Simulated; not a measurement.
CoPt (L1₀ or tetragonal B2, P4/mmm) under volume change, PBEsol (plane waves, PAW), shape and atoms relaxed at each volume.

```json
[
 {"V (Å³/atom)": "11.777", "E − E(relaxed) (meV/atom)": "99.9", "P (GPa)": "30.10"},
 {"V (Å³/atom)": "12.166", "E − E(relaxed) (meV/atom)": "41.7", "P (GPa)": "18.28"},
 {"V (Å³/atom)": "12.554", "E − E(relaxed) (meV/atom)": "9.8", "P (GPa)": "8.35"},
 {"V (Å³/atom)": "12.942", "E − E(relaxed) (meV/atom)": "0.0", "P (GPa)": "0.01"},
 {"V (Å³/atom)": "13.330", "E − E(relaxed) (meV/atom)": "8.6", "P (GPa)": "-6.93"},
 {"V (Å³/atom)": "13.719", "E − E(relaxed) (meV/atom)": "32.5", "P (GPa)": "-12.61"},
 {"V (Å³/atom)": "14.107", "E − E(relaxed) (meV/atom)": "68.9", "P (GPa)": "-17.29"}
]
```

Q: What does a third-order Birch–Murnaghan fit give for V₀, B₀ and B′?

A: V₀ = 12.94 Å³/atom, B₀ = 251 GPa, B′ = 5.1.

The PBEsol relaxation kept the symmetry of its start. Magnetic state: ferromagnetic, chosen from 5 collinear starts compared on coarse meshes (ties went to the first, and starts can fall back to one state), not a proven ground state. Textbook magnetic order: ferromagnetic. Scalar-relativistic: spin–orbit coupling is off unless named, which matters more the heavier the elements.

Potentials: the earlier of the program's two PAW sets. The files were generated under PBE; for other functionals the program regenerates the frozen cores, and for LDA and PBEsol the local potential too.
